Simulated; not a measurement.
Polymorphs of SnSe, each relaxed with plane-wave PAW r²SCAN+D4:

A: Pnma
a = 11.673 Å, b = 4.123 Å, c = 4.650 Å, α = β = γ = 90.00°

```
atom  site  symmetry       x       y       z
----  ----  --------  ------  ------  ------
Sn      4c       .m.  0.1209  0.2500  0.1229
Se      4c       .m.  0.3528  0.2500  0.0145
```

B: Cmcm
a = 3.8744 Å, b = 11.5820 Å, c = 6.0493 Å, α = 90.00°, β = 90.00°, γ = 90.00°

```csv
atom,site,symmetry,x,y,z
Sn,4c,m2m,0.0000,0.1557,0.7500
Se,4c,m2m,0.0000,0.1812,0.2500
```

Task: Rank these by energy per atom at 0 K (lowest first), as r²SCAN+D4 gives it.

Result: A (+0 meV/atom), B (+117 meV/atom)

Task: Give each one's gap.

Result: A 0.98 eV; B 0.55 eV.

Not the usual ambient phase: B. Unstable at this level: B. All cells were relaxed under the symmetry of their starts (and spin orders); stability against distortions was not tested throughout. Spin–orbit coupling is left out wherever it is not named.

Energies hold the estimated change up to a 700 eV cutoff; steps of a few meV lie near the error of the meshes.

Potentials: the later of the program's two PAW sets.
